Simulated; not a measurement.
IrW (rock salt, space group No. 225) at seven volumes, PBEsol in a plane-wave PAW code, scaled uniformly. One row is withheld.

```tsv
V (Å³/atom)	P (GPa)
15.511	31.11
16.022	19.01
16.533	8.73
17.045	0.00
17.556	?
18.067	-13.69
18.579	-19.01
```

Q: Fit the shown pressures and predict the withheld one.

A: Third-order Birch–Murnaghan: P = (3/2)B₀(x^(7/2) − x^(5/2))[1 + (3/4)(B′ − 4)(x − 1)] with x = (V₀/V)^(2/3). Least squares on the six rows gives V₀ = 17.045 Å³/atom, B₀ = 267.3 GPa, B′ = 4.45. At V = 17.556, x = 0.9805 and P = -7.39 GPa. The run itself gave -7.41 GPa.

Space group Fm-3m (rock salt). The start of the workflow was typed in or built on a structure type; neither database checked (COD, Materials Project) lists it. COD files the formula under space group No. 51. The rock-salt cell is hypothetical. Symmetry was held in the PBEsol relaxation. At this level the phase is mechanically unstable. The run is not spin-polarised. Its formation energy is positive at this level. Spin–orbit coupling is left out wherever it is not named.

Potentials: the earlier of the program's two PAW sets. The files were generated under PBE; for other functionals the program regenerates the frozen cores, and for LDA and PBEsol the local potential too.
